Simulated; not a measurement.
BiTeBr:
```
BiTeBr
1.0
    4.34756     0.00000     0.00000
   -2.17378     3.76510     0.00000
    0.00000     0.00000     7.20746
Bi Te Br
1 1 1
Direct
  0.00000   0.00000   0.00511
  0.33333   0.66667   0.24665
  0.66667   0.33333   0.74824
```

Relaxed with PBE. Special points in fractions of this cell's reciprocal vectors: Γ (0.000, 0.000, 0.000); M (0.500, 0.000, 0.000); K (0.333, 0.333, 0.000); A (0.000, 0.000, 0.500); L (0.500, 0.000, 0.500); H (0.333, 0.333, 0.500).

**Question.** List the band energies nearest the valence-band maximum at these points for PBE in a plane-wave PAW code.

**Answer.** In eV from the valence-band maximum; about four levels below and three above (degenerate sets whole), none deeper than 8.9 eV; points with the same levels are listed once.

```csv
k,below,above
Γ,-1.62 -1.62 -0.60 -0.41 -0.41,1.62 2.47 2.47
M,-2.49 -1.55 -0.84 -0.63,2.18 3.24 3.92
K,-2.97 -1.66 -1.30 -0.76,3.23 3.94 3.94
A,-1.63 -1.63 -0.37 -0.37 -0.11,1.34 2.38 2.38
L,-2.41 -1.20 -1.04 -1.00,2.61 3.17 3.47
H,-3.11 -1.19 -0.81 -0.45,2.54 3.35 3.68
```

Space group P3m1. The first step of the workflow began from a Materials Project structure, measured or hypothetical; the Crystallography Open Database copy checked does not list it. With Te and Br taken as one species the cell has the higher symmetry P-3m1, so it may be an ordered model of a mixed-site phase. Its standing as an ambient phase is unchecked. The cell was relaxed with PBE under the symmetry of its start; its stability against distortions is not shown here. A crystal of weakly bound layers computed without a dispersion correction: the cell and the soft elastic constants depend strongly on that. Scalar-relativistic: spin–orbit coupling is off unless named, which matters more the heavier the elements.

Potentials: the later of the program's two PAW sets.
